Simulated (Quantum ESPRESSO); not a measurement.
```
Cs2ZrF6
1.0
    6.32427     0.00000     0.00000
   -3.16213     5.47698     0.00000
    0.00000     0.00000     5.05983
Cs Zr F
2 1 6
Direct
  0.66667   0.33333   0.30337
  0.33333   0.66667   0.69663
  0.00000   0.00000   0.00000
  0.84602   0.15398   0.77878
  0.15398   0.84602   0.22122
  0.84602   0.69203   0.77878
  0.15398   0.30797   0.22122
  0.30797   0.15398   0.77878
  0.69203   0.84602   0.22122
```
The cell was made here from a computed Materials Project entry: strained by +2 % along the unique axis and by -1 % across it, atoms relaxed (PBE without dispersion, pw.x of a modified build of Quantum ESPRESSO, symmetry kept). The parent is Cs2ZrF6 in P-3m1; whether this form has been observed was not checked. Stability against distortions was not tested. The run has no spin polarisation.

A lattice sum over point charges, one formal value an element (Cs +1, Zr +4, F -1), with no Sternheimer factor, costs far less than a self-consistent run. Taken along the main axis of each site's self-consistent tensor, it gives:

```tsv
site	V along that axis, point charges (a.u.)
Cs (atoms 1, 2)	-0.005
Zr (atom 3)	0.004
F (atoms 4, 5, 6, 7, 8, 9)	0.123
```

Task: How do the values of a PBE PAW density (pw.x of Quantum ESPRESSO, JTH datasets) with the all-electron reconstruction of Petrilli and co-workers compare?

Result: 
| site | Vzz, PAW (a.u.) | PAW over point charges |
|---|---|---|
| Cs | -0.083 | 16 |
| Zr | 0.366 | 89 |
| F | 0.221 | 1.8 |
  Cores are frozen. Against all-electron runs on small test molecules, this scheme's |Vzz| missed by −6 to +4 % (−29 % in KF) on F. Cs, Zr had no test against all-electron runs. Spin–orbit coupling is left out, a limit on Cs.
